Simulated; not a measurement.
The cell below belongs to a search over invented structures; it isn't taken from experiment.

Input and command of a plane-wave DFT calculation:

```yaml
crystal:
  lattice:
    - [1.663402759, -2.6144505833, 0.0]
    - [1.663402759, 2.6144505833, 0.0]
    - [0.0, 0.0, 3.1141523756]
  atoms:
    - { symbol: Hf, position: [0.0, 0.0, 0.0] }
    - { symbol: C, position: [0.5, 0.5, 0.5] }
basis:
  ecutwfc: 420
kpoints:
  mp_grid: { grid: [20, 20, 18] }
hamiltonian:
  xc: pbe
scf:
  occupations: { method: gaussian, width: 0.1 }
output:
  forces: true
  stress: true
  eigenvalues: true
relax:
  adjacent_minimum: "off"
  f_tol: 0.01
  max_steps: 80
  cell: { stress_tol: 0.05 }
```

```bash
dft run input.yaml --threads 1 --pin off --max-ram 2048MiB --backend cpu --events-out ev --progress --plain --runs-dir out
```

Processor: Arm Neoverse V1, 1 thread, on a host shared with other jobs.

Question: Estimate time, memory and problem size.

Answer: About 2.7 min, peak memory 0.79 GiB. It solves 19 bands at 1110 k points (after reduction by symmetry) with about 535 plane waves (on the last cell), in 33 SCF iterations over 5 ionic steps.
